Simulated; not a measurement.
LiCa2CuN2 in space group P4_2/mnm (No. 136; Li on 2a, Ca on 4d, Cu on 2b, N on 4f) under volume change, r²SCAN in a plane-wave PAW code, shape and atoms relaxed at each volume.

```csv
V (Å³/atom),E − E(relaxed) (meV/atom),P (GPa),gap on the k-mesh (eV)
13.838,36.7,9.29,1.20
14.295,(withheld),(withheld),(withheld)
14.751,3.7,2.65,1.27
15.207,0.0,-0.01,1.29
15.663,3.3,-2.28,1.30
16.120,12.6,-4.23,1.31
16.576,(withheld),(withheld),(withheld)
```

Q: Complete the blanks.

A: 
- 16.576, E − E(relaxed) (meV/atom): 27.1
- 16.576, P (GPa): -5.91
- 16.576, gap on the k-mesh (eV): 1.32
- 14.295, E − E(relaxed) (meV/atom): 15.5
- 14.295, P (GPa): 5.72
- 14.295, gap on the k-mesh (eV): 1.24

Q: What does a third-order Birch–Murnaghan fit give for V₀, B₀ and B′?

A: V₀ = 15.21 Å³/atom, B₀ = 81.6 GPa, B′ = 4.0.

Q: How does the gap respond to pressure near equilibrium?

A: dE_g/d ln V ≈ 0.6 eV, so dE_g/dP = −(dE_g/d ln V)/B₀ ≈ -7.8 meV/GPa (for the gap sampled on this mesh).

The workflow started from a Materials Project entry (that database holds measured and hypothetical structures alike); the Crystallography Open Database copy checked does not list it. With Li and Cu taken as one species the cell has the higher symmetry P4_2/mmc, so it may be an ordered model of a mixed-site phase. Whether it is the stable phase at ambient conditions was not checked. Symmetry was held in the r²SCAN relaxation; whether a distortion lowers the energy is not shown. No spin polarisation was allowed.

Potentials: the later of the program's two PAW sets.
